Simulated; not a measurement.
Input file for the unnamed code:

Unnamed-code input:
```yaml
crystal:
  lattice:
    - [1.4019439969, 0.809412744, 6.4171302244]
    - [-1.4019439969, 0.809412744, 6.4171302244]
    - [0.0, -1.618825488, 6.4171302244]
  atoms:
    - { symbol: Ru, position: [0.5, 0.5, 0.5] }
    - { symbol: Rh, position: [0.0, 0.0, 0.0] }
    - { symbol: N, position: [0.8998457575, 0.8998457575, 0.8998457575] }
    - { symbol: N, position: [0.1001542425, 0.1001542425, 0.1001542425] }
kpoints:
  mp_grid: { grid: [17, 17, 17] }
basis: { xc_grid: 2 }
hamiltonian:
  xc: pbe
  pseudopotentials: { paw: { folder: ./paw }, kind: paw }
scf:
  occupations: { method: gaussian, width: 0.05 }
relax:
  f_tol: 0.01
  max_steps: 60
  cell: { stress_tol: 0.03 }
output: { eigenvalues: true }
```

Output (shortened):

```
Relaxation: its limit of steps is 60 (relax.max_steps)
basis.fft_grid_basis auto: the FFT boxes are laid along the combinations [[1, 0, -1], [0, 1, -1], [0, 0, 1]] of the cell's own vectors, 2.804, 2.804 and 6.618 …
Pseudopotentials: kind: paw
Pseudopotential: Ru, paw, valence charge 16
Pseudopotential: Rh, paw, valence charge 17
Pseudopotential: N, paw, valence charge 5
Functional definition: PBE
Crystal: 4 atoms, lattice volume = 43.691 Å³
Basis set: ecut = 420 eV, 861 PW (Γ), FFT grids on a1−a3, a2−a3, a3, exchange–correlation on 40×40×90 points (8 copies of the dense FFT grid, shifted against one another)
Bands: 26, of which v1, the nominal top of the filled ones, is band 22 counted from 1 (21 counted from 0)
Symmetry: 12 space group operations
Space group: R-3m (ITA 166), of the structure as read, at distance tolerance 3.5e-5 Å
k-points: 489 of 4913
Initial density: superposition of atomic densities (chi_scale 0.1, normalization cell, long waves kept (reshape's long-wave potential 0.12 eV rms))
Initial wavefunctions: pseudopotential atomic-orbital guess
Eigensolver: davidson
Functional: x = pbe(κ = 0.804, μ = 0.2195149727645171), c = pbe(β = 0.06672455060314922)
all-band conjugate gradients solve this SCF's bands
SCF 1 converged in 10 iterations: F = -13047.804591 eV  dr2 = 1.07e-8
relax step   1: F+E_penalty+E_count = -13047.80459078 eV  Δ(F+E_penalty+E_count) = +0.000e0 eV  max|allowed force component| = 6.167e-2 eV/Å  Δτ_max = 0.0000 Å  P = +0.083 GPa  Ω = 43.691 Å³  (10 SCF iters, dr2 threshold 1.00e-7 eV, accepted)
density extrapolation: transplant  |δρ|_rms = 6.475e-2 e/Å³  SAD shift = 2.984e-3 e/Å³
Crystal: 4 atoms, lattice volume = 43.745 Å³
Initial density: handed on by an earlier stage of this run
Initial wavefunctions: those handed on with the density
SCF 2 converged in 6 iterations: F = -13047.804618 eV  dr2 = 8.00e-9
relax step   2: F+E_penalty+E_count = -13047.80461779 eV  Δ(F+E_penalty+E_count) = -2.700e-5 eV  max|allowed force component| = 2.732e-2 eV/Å  Δτ_max = 0.0021 Å  P = -0.076 GPa  Ω = 43.745 Å³  energy of the carried Pulay correction = -1.336e-4 eV  (6 SCF …
density extrapolation: transplant  |δρ|_rms = 6.474e-2 e/Å³  SAD shift = 1.392e-3 e/Å³
Crystal: 4 atoms, lattice volume = 43.717 Å³
SCF 3 converged in 6 iterations: F = -13047.804710 eV  dr2 = 3.30e-10
relax step   3: F+E_penalty+E_count = -13047.80471019 eV  Δ(F+E_penalty+E_count) = -9.240e-5 eV  max|allowed force component| = 6.972e-3 eV/Å  Δτ_max = 0.0010 Å  P = +0.112 GPa  Ω = 43.717 Å³  energy of the carried Pulay correction = -6.398e-5 eV  (6 SCF …
density extrapolation: transplant  |δρ|_rms = 6.477e-2 e/Å³  SAD shift = 5.848e-4 e/Å³
Crystal: 4 atoms, lattice volume = 43.734 Å³
SCF 4 converged in 6 iterations: F = -13047.804674 eV  dr2 = 6.90e-11
relax step   4: F+E_penalty+E_count = -13047.80467391 eV  Δ(F+E_penalty+E_count) = +3.628e-5 eV  max|allowed force component| = 6.277e-4 eV/Å  Δτ_max = 0.0002 Å  P = -0.014 GPa  Ω = 43.734 Å³  energy of the carried Pulay correction = -1.072e-4 eV  (6 SCF …
density extrapolation: transplant  |δρ|_rms = 6.475e-2 e/Å³  SAD shift = 6.920e-5 e/Å³
Crystal: 4 atoms, lattice volume = 43.733 Å³
SCF 5 converged in 6 iterations: F = -13047.804678 eV  dr2 = 1.91e-11
relax step   5: F+E_penalty+E_count = -13047.80467788 eV  Δ(F+E_penalty+E_count) = -3.979e-6 eV  max|allowed force component| = 1.132e-4 eV/Å  Δτ_max = 0.0000 Å  P = +0.000 GPa  Ω = 43.733 Å³  energy of the carried Pulay correction = -1.034e-4 eV  (6 SCF …
Crystal: 4 atoms, lattice volume = 43.733 Å³
Initial wavefunctions: pseudopotential atomic-orbital guess (no wavefunctions were taken with the density)
SCF 6 converged in 9 iterations: F = -13047.804778 eV  dr2 = 3.16e-16
relax step   6: F+E_penalty+E_count = -13047.80477833 eV  Δ(F+E_penalty+E_count) = -1.004e-4 eV  max|allowed force component| = 1.259e-4 eV/Å  Δτ_max = 0.0000 Å  P = +0.004 GPa  Ω = 43.733 Å³  stress off target by 2.36e-2 GPa  SCF on the basis re-selected at …
SCF converged after 9 iterations
Stability not checked: this state was not tested for a lower state beside it, because too few of the mixer's solves of this state at the end of the SCF gave a …
Free energy (F): -13047.804778 eV
Harris-Foulkes:  -13047.804778 eV  (|F-HF|=3.64e-12)
Internal energy: -13047.799366 eV  (E = F + TS)
E sigma→0 (E₀):  -13047.802072 eV
Entropy (-TS):   -0.005412 eV (-1.353 meV/atom)
Fermi energy:    17.058623 eV
--- Per-component energies (eV) ---
  E_band       = -261.525156
  E_kinetic    = 1248.373120
  E_local      = -3635.652422  (includes V_loc(G=0)·N_el)
  E_nonlocal   = 780.229518
  E_hartree    = 1286.960557
  E_xc         = -487.940718
  E_vxc        = -615.266485  (∫ρ·V_xc dr)
  E_paw        = -7359.045304  (= ΣΔE_a)
  E_vpaw       = -613.133213  (= ΣTr[D̂ρ^β])
  E_aug_tail   = 0.003212  (compensation charges beyond the density's cutoff)
  E_ewald      = -4880.727330
  E_smearing   = -0.005412  (= −TS)
  E_closure    =  0.000000  (closes the sum)
  Σ components = -13047.804778   (vs F -13047.804778, Δ=0.00e0)
--- Forces (eV/Å), atoms counted from 1 ---
  atom   1  Ru     0.00000000     0.00000000     0.00000000
  atom   2  Rh     0.00000000     0.00000000     0.00000000
  atom   3  N      0.00000000     0.00000000    -0.00012590
  atom   4  N      0.00000000     0.00000000     0.00012590
  max |Σ_I F_I| component: 0.0 eV/Å
--- Stress (GPa, compression-positive) ---
       -0.006090       0.000000       0.000000
        0.000000      -0.006090       0.000000
        0.000000       0.000000       0.023617
  P = ⅓ Tr σ = 0.0038 GPa (0.038 kbar)
  The stress holds the Pulay correction. Without it, at fixed plane waves, as pw.x and ABINIT print it: P = -0.3946 GPa
  The stress includes an estimate of the error left by incomplete SCF convergence (largest component  0.0000 GPa; it does not cover the PAW one-centre terms).
--- Band table (eV; the first three rows and the last of 489) ---
  k-point 0: bands = ["-61.6542", "-56.9428", "-29.8887", "-29.1712", "-29.1712", "-26.9005", "-26.6939", "-26.6939", "0.1864", "2.1451", "8.3972", "11.4817", "11.4817", "11.9099", "13.9182", "14.6325", "14.8029", "14.8029", "15.0036", "15.0036", "16.0321", …
  k-point 1: bands = ["-61.6527", "-56.9404", "-29.8872", "-29.1833", "-29.1742", "-26.8970", "-26.7140", "-26.6985", "0.2491", "2.1419", "8.4749", "11.3140", "11.5322", "11.9910", "14.0388", "14.6378", "14.6902", "14.7596", "14.8920", "15.0073", "15.7897", …
  k-point 2: bands = ["-61.6487", "-56.9334", "-29.8827", "-29.2178", "-29.1826", "-26.8868", "-26.7713", "-26.7116", "0.4315", "2.1320", "8.6988", "10.9494", "11.6689", "12.1989", "13.9542", "14.4633", "14.5141", "14.6557", "14.8363", "15.1890", "15.5881", …
  k-point 488: bands = ["-61.6527", "-56.9404", "-29.8869", "-29.1833", "-29.1742", "-26.8975", "-26.7140", "-26.6985", "0.6056", "1.5657", "9.6524", "11.0095", "11.6343", "11.8197", "12.4049", "14.3635", "14.4893", "14.8149", "14.9422", "15.1959", "15.2350", …
  band table: 26 of 26 bands, residual norms ≤ 1.0e-3 eV
--- Relaxed structure (5 steps of the walk, 5 accepted, 1 SCFs on fresh bases) ---
  F+E_penalty+E_count = -13047.80477833 eV   max|allowed force component| = 1.259e-4 eV/Å   (the final SCF, on the basis selected at the relaxed cell)
to start a new deck from the relaxed geometry:
  cell:  # Å, volume = 43.7327 Å³
    - [1.4029339647432524, 0.8099843021997856, 6.414178471432508]
    - [-1.4029339647432524, 0.8099843021997856, 6.414178471432508]
    - [0.0, -1.6199686043995711, 6.414178471432508]
  atoms:
    - { symbol: Ru, position: [0.49999999999999994, 0.49999999999999994, 0.49999999999999994] }
    - { symbol: Rh, position: [0.0, 0.0, 0.0] }
    - { symbol: N, position: [0.8996945677839692, 0.8996945677839692, 0.8996945677839692] }
    - { symbol: N, position: [0.10030543221603072, 0.10030543221603072, 0.10030543221603072] }
```

Cost: about 2.6 core-minutes (a rough figure) on shared cores.

The start of the workflow was typed in or built on a structure type; neither database checked (COD, Materials Project) lists it. Whether it is the stable phase at ambient conditions was not checked. Symmetry was held in the PBE relaxation; its stability against distortions is not shown here. The run is not spin-polarised. Its formation energy is positive at this level, so the cell may be metastable or incomplete. Scalar-relativistic: spin–orbit coupling is off unless named, which matters more the heavier the elements.

Potentials: the earlier of the program's two PAW sets.

The unnamed code is a plane-wave DFT program.
